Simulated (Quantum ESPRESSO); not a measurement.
## Electric field gradients in Ba₂ScNbO₆ (changed cell)

```xyz
10
Lattice="0.0000 4.1027 4.2271 4.1027 0.0000 4.2271 4.1027 4.1027 0.0000" Properties=species:S:1:pos:R:3 pbc="T T T"
Ba     2.0514     2.0514     2.1135
Ba     6.1541     6.1541     6.3406
Sc     4.1027     4.1027     4.2271
Nb     0.0000     0.0000     0.0000
O      1.9985     4.1027     4.2271
O      6.2070     4.1027     4.2271
O      4.1027     1.9985     4.2271
O      4.1027     6.2070     4.2271
O      4.1027     4.1027     2.0355
O      4.1027     4.1027     6.4186
```
The cell was made here from a computed Materials Project entry: strained by +2 % along the cube axis and by -1 % across it, atoms relaxed (PBE without dispersion, pw.x of a modified build of Quantum ESPRESSO, symmetry kept). The parent is Ba2ScNbO6 in Fm-3m; whether this form has been observed was not checked. Stability against distortions was not tested. The run has no spin polarisation.

Convention: |Vzz| is the largest principal value, η_Q = (Vxx − Vyy)/Vzz, |C_Q| = |eQVzz/h|. Cores are frozen. Against all-electron runs on small test molecules, this scheme's |Vzz| missed by −11 % on Sc, −2 to +6 % on O. Ba, Nb had no test against all-electron runs. Spin–orbit coupling is left out, a limit on Ba. The structure is static (0 K, no zero-point motion).

Quadrupole moments taken as inputs (sizes, barn, from the tables of PySCF and pymatgen): ¹³⁷Ba 0.245, ⁴⁵Sc 0.22, ⁹³Nb 0.32, ¹⁷O 0.0256.

Problem. What do the calculations give at each independent site (field gradients by the PAW reconstruction of the field gradient on a scalar-relativistic PBE ground state (Quantum ESPRESSO, JTH datasets), 22.5 Ha, k-mesh 5×5×5 through Γ)?

Solution. 
```csv
site,site symmetry,Vzz (a.u.),η_Q,∣C_Q∣ (MHz)
"Ba (atoms 1, 2)",-4m2,0.042,0.00,2.43 (¹³⁷Ba)
Sc (atom 3),4/mmm,0.300,0.00,15.5 (⁴⁵Sc)
Nb (atom 4),4/mmm,0.416,0.00,31.2 (⁹³Nb)
"O1 (atoms 5, 6, 7, 8)",m2m,0.059,0.05,0.35 (¹⁷O)
"O2 (atoms 9, 10)",4mm,0.091,0.00,0.55 (¹⁷O)
```
